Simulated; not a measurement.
A plane-wave DFT run (scalar-relativistic PAW potentials unless the input names others): input and command.

```yaml
crystal:
  lattice:
    - [4.8465595764, 0.0, 0.0]
    - [0.0, 4.8465595764, 0.0]
    - [0.0, 0.0, 4.8465595764]
  atoms:
    - { symbol: Cd, position: [0.5, 0.5, 0.5] }
    - { symbol: Te, position: [0.5, 0.0, 0.0] }
    - { symbol: Te, position: [0.0, 0.5, 0.0] }
    - { symbol: Te, position: [0.0, 0.0, 0.5] }
basis:
  ecutwfc: 420
kpoints:
  mp_grid: { grid: [10, 10, 10] }
hamiltonian:
  xc: pbe
scf:
  occupations: { method: gaussian, width: 0.1 }
  NELM: 0.3
  max_iter: 100
output:
  forces: true
  eigenvalues: true
  stress: true
```

```bash
dft run input.yaml --threads 1 --pin off --max-ram 2560MiB --backend cpu --events-out ev --progress --plain --runs-dir out
```

Q: What is wrong with this input?

A: The program refuses it, because of a keyword of another program (scf.NELM: not typed → 0.3). Without that key it is accepted.

Abridged log:
```
Error: YAML parse error: error: line 19 column 3: unknown field `NELM`, expected one of max_iter, algorithm, n_extra_bands, self_checks, convergence, lower_state_search, omitted_lower_state_checks, lower_solution_reach, mixing, occupations, eigensolver, initial_density, exx
  --> <input>:19:3
   |
17 | scf:
18 |   occupations: { method: gaussian, width: 0.1 }
19 |   NELM: 0.3
   |   ^ unknown field `NELM`, expected one of max_iter, algorithm, n_extra_bands, self_checks, convergence, lower_state_search, omitted_lower_state_checks, lower_solution_reach, mixing, occupations, eigensolver, initial_density, exx
20 |   max_iter: 100
21 | output:
   |
```